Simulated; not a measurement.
**What DFT gives for SrBiC$_{2}$I**

```
CELL_PARAMETERS angstrom
5.85127 0.00000 0.00000
2.92564 -6.74297 0.00000
0.00000 0.00000 -5.71576
ATOMIC_POSITIONS crystal
I 0.74450 0.51100 0.75000
I 0.25550 0.48900 0.25000
C 0.24700 0.00000 0.00000
C 0.75300 0.00000 0.50000
C 0.75300 0.00000 0.00000
C 0.24700 0.00000 0.50000
Sr 0.40500 0.19000 0.75000
Sr 0.59500 0.81000 0.25000
Bi 0.07390 0.85220 0.75000
Bi 0.92610 0.14780 0.25000
```

Level: PBE, no spin polarisation; 420 eV; 5×5×5 Γ-centred mesh; gaussian occupations (width 0.0154 eV); the program, fixed geometry.

Where is the largest force?

The largest is on Sr7 (and as large on other atoms): 3.28 eV/Å, components (0.00, -3.28, 0.00). It makes 122° with the line to a nearest neighbour, C4 at 2.42 Å.

What do density and ELF say about some of the short contacts?

C–Bi at 2.26 Å: least valence density 0.59 e/Å³ and ELF 0.48 there. C–Sr at 2.42 Å: least valence density 0.34 e/Å³ and ELF 0.19 there. I–Sr at 3.50 Å: least valence density 0.09 e/Å³ and ELF 0.07 there. These are pseudo-fields; inside the PAW spheres they differ from the all-electron ones.

Is it stable against the elements?

1.19 eV an atom against the elements' usual phases (free molecules for gases, crystals otherwise, with no correction for O₂ or N₂), so at this geometry it isn't bound against them. Relaxing would lower it.

Is there a gap?

It is a metal, with about 5.5 states/eV a cell as the mean within 0.25 eV of the Fermi level, mostly C p (78 %).

Is the cell too large or too small?

The pressure is 10.1 GPa (compression positive), so with the atoms held at these fractions the cell would first expand; the forces are large, so a full relaxation may end otherwise. The principal stresses 9.5, 10.1, 10.6 GPa differ, so its shape would change too.

Origin: a known structure type with other elements, at an estimated volume, so it need not be a known compound. Caveats: many states at the Fermi level without spin polarisation, so a magnetic state may lie lower; atoms or cell far from equilibrium.

Time and hardware: the run behind this (10 atoms in its input) needed 1.8 min (wall time) on one thread (processor not recorded). The program was a development build.
